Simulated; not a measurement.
A plane-wave DFT run (scalar-relativistic PAW potentials unless the input names others): input and command.

```yaml
crystal:
  lattice:
    - [-2.8892466083, 2.8892466083, 3.8915310735]
    - [2.8892466083, -2.8892466083, 3.8915310735]
    - [2.8892466083, 2.8892466083, -3.8915310735]
  atoms:
    - { symbol: "Y", position: [0.5, 0.5, 0.0] }
    - { symbol: Sc, position: [0.0, 0.0, 0.0] }
    - { symbol: B, position: [0.75, 0.25, 0.5] }
    - { symbol: B, position: [0.25, 0.75, 0.5] }
    - { symbol: O, position: [0.2408262563, 0.2408262563, 0.0], spin: 0.39 }
    - { symbol: O, position: [0.7591737437, 0.7591737437, 0.0], spin: 0.39 }
    - { symbol: O, position: [0.1133315641, 0.3686425447, 0.4819741088], spin: 0.39 }
    - { symbol: O, position: [0.3686425447, 0.8866684359, 0.2553109806], spin: 0.39 }
    - { symbol: O, position: [0.8866684359, 0.6313574553, 0.5180258912], spin: 0.39 }
    - { symbol: O, position: [0.6313574553, 0.1133315641, 0.7446890194], spin: 0.39 }
basis:
  ecutwfc: 420
kpoints:
  mp_grid: { grid: [10, 10, 10] }
hamiltonian:
  xc: pbe
scf:
  max_iter: 75
output:
  forces: true
  eigenvalues: true
  stress: true
magnetization:
  spin_polarized: true
```

```bash
dft run input.yaml --threads 1 --pin off --max-ram 2560MiB --backend cpu --events-out ev --progress --plain --runs-dir out
```

Q: Will this input run?

A: The program refuses it, because of no occupation method (scf.occupations: {"method": "gaussian", "width": 0.1} → not typed). With the sound run's settings it is accepted.

Abridged log:
```
Error: YAML parse error: `scf.occupations.method` is required: fixed only where the cell keeps a band gap throughout the run, explicit beside scf.occupations.values (under evaluate: without them), else a smearing such as fermi_dirac (scf.occupations.width is optional; its entry in the input reference gives the default)
```